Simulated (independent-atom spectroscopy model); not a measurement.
# X-ray reflectivity of NiO / In / TiSi₂ / SiO₂

Model calculation of the specular X-ray reflectivity by Parratt recursion with Névot-Croce roughness and Henke factors; no beam divergence or background; θ is the grazing angle of incidence, not 2θ. Photon energy 8047.8 eV; layers from the top.

```tsv
layer	density (g/cm³)	thickness (nm)	roughness of its top (nm)
NiO	6.21	34.1	0.74
In	6.88	12.1	0.93
TiSi₂	3.43	14.3	0.43
SiO₂	2.2	substrate	0.26
```

```tsv
θ (°)	log₁₀ R
0.07	0.00
0.09	0.00
0.11	-0.01
0.13	-0.01
0.15	-0.01
0.17	-0.01
0.19	-0.01
0.21	-0.01
0.23	-0.01
0.25	-0.02
0.27	-0.02
0.29	-0.02
0.31	-0.03
0.33	-0.06
0.35	-0.45
0.37	-0.44
0.39	-1.15
0.41	-1.02
0.43	-1.08
0.45	-1.71
0.47	-1.40
0.49	-1.62
0.51	-2.01
0.53	-1.80
0.55	-1.72
0.57	-1.94
0.59	-2.73
0.61	-2.17
0.63	-1.84
0.65	-2.11
0.67	-3.38
0.69	-2.42
0.71	-2.21
0.73	-2.58
0.75	-3.13
0.77	-2.71
0.79	-2.65
0.81	-2.85
0.83	-3.17
0.85	-3.33
0.87	-2.90
0.89	-2.74
0.91	-3.05
0.93	-4.96
0.95	-3.12
0.97	-2.84
0.99	-3.11
1.01	-4.37
1.03	-3.60
1.05	-3.28
```

The reflectivity stays below one half from 0.35° on. Away from its ends the grid shows 9 minima deeper than 0.02 in log₁₀ R, and log₁₀ R is -3.3 at 1.05°. Above the critical angle this step would barely resolve the fastest fringes.
